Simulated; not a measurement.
Clean, relaxed (001) surface of Y$_{2}$C, space group R-3m (No. 166) (top face towards +c; atoms held fixed, by place in the list: 1, 2, 3):

```
CELL_PARAMETERS angstrom
3.60713 0.00000 0.00000
-1.80356 3.12387 0.00000
0.00000 0.00000 25.83198
ATOMIC_POSITIONS crystal
Y 0.00000 0.00000 0.32905
C 0.66667 0.33333 0.38117
Y 0.33333 0.66667 0.43329
Y 0.66667 0.33333 0.56342
C 0.33333 0.66667 0.61963
Y 0.00000 0.00000 0.66679
```

The calculation used DFT PBE, scalar-relativistic, plane waves, PAW. Plane waves to 420 eV, a k mesh through Γ of 9×9×1 on the computed 6-atom cell and Gaussian smearing (0.10 eV); no spin polarisation. The cell repeats along c with a dipole correction in the vacuum.

E_ads counts from the clean slab and the free adsorbate (spin-polarised where it has unpaired electrons); negative means bound. With the adsorbate the cell is lengthened along c to keep the vacuum.

**Question.** B (atom) is put at the hollow (Y-Y-Y) at (0.67, 0.33) site, one adsorbate per 11.3 Å². What structure does it relax to?

**Answer.** E_ads = -3.27 eV. Contacts: B–Y 2.59 Å.

```
CELL_PARAMETERS angstrom
3.60713 0.00000 0.00000
-1.80356 3.12387 0.00000
0.00000 0.00000 27.83198
ATOMIC_POSITIONS crystal
Y 0.00000 0.00000 0.30540
C 0.66667 0.33333 0.35378
Y 0.33333 0.66667 0.40215
Y 0.66667 0.33333 0.52967
C 0.33333 0.66667 0.57293
Y 0.00000 0.00000 0.62658
B 0.66667 0.33333 0.68211
```

Each end is the local minimum or symmetric point that its start leads to.

The adsorbed runs have no spin polarisation, so weakly bound open-shell ends lie too high.

In some of the runs charge leaks into the vacuum, so their work functions can be off.

Wall-clock times, where recorded: PBE relaxation (4 runs, 6 to 7 atoms), 57 s to 3.7 min each on one thread (processor not recorded); PBE cell relaxation (3 atoms), 68 s on one thread of Intel Xeon Platinum 8488C (Sapphire Rapids); PBE single point, 2.4 min on 4 threads (processor not recorded). This isn't a like-for-like benchmark. Some hosts were shared, so the times are rough. The program was a development build.
